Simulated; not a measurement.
Nb4NiS8:
```
Nb4NiS8
1.0
    6.69186     0.00000     0.00000
   -3.34593     5.79532     0.00000
    0.00000     0.00000    11.98798
Nb Ni S
8 2 16
Direct
  0.00000   0.00000   0.75000
  0.00000   0.00000   0.25000
  0.01381   0.50690   0.75000
  0.98619   0.49310   0.25000
  0.50690   0.01381   0.25000
  0.49310   0.98619   0.75000
  0.49310   0.50690   0.75000
  0.50690   0.49310   0.25000
  0.00000   0.00000   0.00000
  0.00000   0.00000   0.50000
  0.66667   0.33333   0.38325
  0.33333   0.66667   0.61675
  0.33333   0.66667   0.88325
  0.66667   0.33333   0.11675
  0.66665   0.83332   0.37911
  0.33335   0.16668   0.62089
  0.83332   0.66665   0.87911
  0.16668   0.33335   0.12089
  0.16668   0.83332   0.37911
  0.83332   0.16668   0.62089
  0.33335   0.16668   0.87911
  0.66665   0.83332   0.12089
  0.16668   0.33335   0.37911
  0.83332   0.66665   0.62089
  0.83332   0.16668   0.87911
  0.16668   0.83332   0.12089
```
The run started spin-polarised and ended ferromagnetic.

Relaxed with r²SCAN. Special points in fractions of this cell's reciprocal vectors: Γ (0.000, 0.000, 0.000); M (0.500, 0.000, 0.000); K (0.333, 0.333, 0.000); A (0.000, 0.000, 0.500); L (0.500, 0.000, 0.500); H (0.333, 0.333, 0.500).

**Question.** List the band energies nearest the Fermi level at these points for r²SCAN in a plane-wave PAW code.

**Answer.** In eV from the Fermi level; about four levels below and three above (degenerate sets whole), none deeper than 8.9 eV; points with the same levels are listed once.

```csv
k,below,above
Γ ↑,-0.73 -0.20 -0.20 -0.12,0.32 1.18 2.60 2.60
M ↑,-0.39 -0.25 -0.20 -0.06,0.42 1.90 2.06
K ↑,-0.45 -0.45 -0.40 -0.38 -0.38,0.47 0.47 1.66
A ↑,-0.30 -0.30 -0.30 -0.30 -0.29 -0.29,0.92 0.92 2.65 2.65 2.65 2.65
L ↑,-0.34 -0.34 -0.27 -0.27,0.24 0.24 2.13 2.13
H ↑,-0.44 -0.44 -0.35 -0.35,0.52 0.52 1.78 1.78
Γ ↓,-0.65 -0.65 -0.56 -0.56 -0.26,0.58 0.75 0.75
M ↓,-0.34 -0.25 -0.22 -0.14,0.02 0.21 0.64
K ↓,-0.56 -0.35 -0.35 -0.16,0.11 0.11 0.76 0.76
A ↓,-0.63 -0.63 -0.63 -0.63 -0.26 -0.26,0.77 0.77 0.77 0.77
L ↓,-0.17 -0.17 -0.08 -0.08,0.43 0.43 0.98 0.98
H ↓,-0.35 -0.35 -0.30 -0.30,0.17 0.17 0.42 0.42
```

Space group P6_3/mmc. The first step of the workflow began from a Materials Project structure, measured or hypothetical; the Crystallography Open Database copy checked does not list it. Its standing as an ambient phase is unchecked. Symmetry was held in the r²SCAN relaxation; whether a distortion lowers the energy is not shown. Spin order of the final state: ferromagnetic, chosen from 2 collinear starts compared on coarse meshes (ties went to the first, and starts can fall back to one state), not a proven ground state. Other orbital occupations within this spin state were not tried. No Hubbard U is applied. For itinerant 3d metals, meta-GGAs of the SCAN family and hybrids are commonly reported to give too large moments. The compound may be a true metal, but semilocal functionals without U, or a wrong spin order, can also close a gap. Spin–orbit coupling is left out wherever it is not named.

Potentials: the later of the program's two PAW sets.
